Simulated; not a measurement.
Phonons of CdSiP2 (chalcopyrite) at Γ, N = (0.5, 0.0, 0.0), X = (0.5, 0.5, 0.0), M = (0.5, 0.5, 0.5).

CdSiP2 (chalcopyrite)

```xyz
8
Lattice="-2.8620 2.8620 5.2912 2.8620 -2.8620 5.2912 2.8620 2.8620 -5.2912" Properties=species:S:1:pos:R:3 pbc="T T T"
Cd     0.0000     2.8620     2.6456
Cd     0.0000     0.0000     0.0000
Si     2.8620     0.0000     2.6456
Si     0.0000     0.0000     5.2912
P      1.4310     1.6918    -1.3228
P      1.4310     1.1701     3.9684
P      4.0321     1.4310     1.3228
P     -1.1701     1.4310     6.6140
```

Level of theory: PBE (plane waves to 420 eV, PAW, scalar-relativistic). DFPT wavenumbers on a 6×6×6 k mesh, in cm⁻¹; i marks imaginary ones, q is in fractions of the reciprocal vectors of the cell shown, and the three acoustic modes at Γ are left out. The non-analytic (LO-TO) term is not included, so polar modes at Γ have their transverse values. CdSiP2 was relaxed with its symmetry unable to fall. Relaxed CdSiP2 has the space group of a phase filed in the COD or a table of measured cells, and wasn't matched to it further.

```
q                                                                                                                     wavenumbers (cm⁻¹)
-------------------  -------------------------------------------------------------------------------------------------------------------
Γ                                  66 (×2), 84, 104, 146 (×2), 238 (×2), 270 (×2), 283, 285, 301, 308, 363, 425, 428 (×2), 458, 458 (×2)
N = (0.5, 0.0, 0.0)     59, 63, 68, 82, 83, 97, 136, 153, 183, 204, 232, 244, 250, 279, 293, 294, 324, 352, 419, 438, 447, 456, 468, 469
X = (0.5, 0.5, 0.0)  56 (×2), 65 (×2), 77 (×2), 147 (×2), 197 (×2), 249 (×2), 271 (×2), 285 (×2), 346 (×2), 438 (×2), 450 (×2), 462 (×2)
M = (0.5, 0.5, 0.5)  55 (×2), 71 (×2), 73 (×2), 144 (×2), 202 (×2), 239 (×2), 264 (×2), 284 (×2), 341 (×2), 452 (×2), 457 (×2), 460 (×2)
```

Highest mode in the table: 469 cm⁻¹ at N = (0.5, 0.0, 0.0). Longitudinal polar modes near Γ, left out here, may lie higher.
